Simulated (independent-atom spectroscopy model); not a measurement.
## Ion backscattering of LiAu₄Se₄Cl₄O₁₂

Material: LiAu₄Se₄Cl₄O₁₂, density 4.648 g/cm³ (from a DFT-relaxed cell). Calculated for a thin film: kinematic factor at the mean atomic weight, Rutherford cross section in the laboratory frame with L'Ecuyer screening, area = atoms × cross section. Energy loss, isotope splitting and nuclear resonances are left out, resolution is ideal, and atoms about as light as the ion give no peak.

Conditions: 2 MeV ⁴He ions, scattering angle 160°.

```csv
energy (keV),assignment,relative intensity,kinematic factor,cross section (b/sr)
155,Li,0.017,0.0773,0.00575
742,O,2.8,0.3708,0.0780
1288,Cl,4.6,0.6441,0.388
1643,Se,18.7,0.8214,1.58
1848,Au,100.0,0.9242,8.45
```

Problem. How do the shares of the listed intensity compare with the atomic fractions?

Solution. Au: 79.3 % of the intensity, 16.0 % of the atoms; Se: 14.8 % of the intensity, 16.0 % of the atoms; Cl: 3.6 % of the intensity, 16.0 % of the atoms; O: 2.2 % of the intensity, 48.0 % of the atoms; Li: 0.0 % of the intensity, 4.0 % of the atoms. The Rutherford cross section grows roughly as Z².
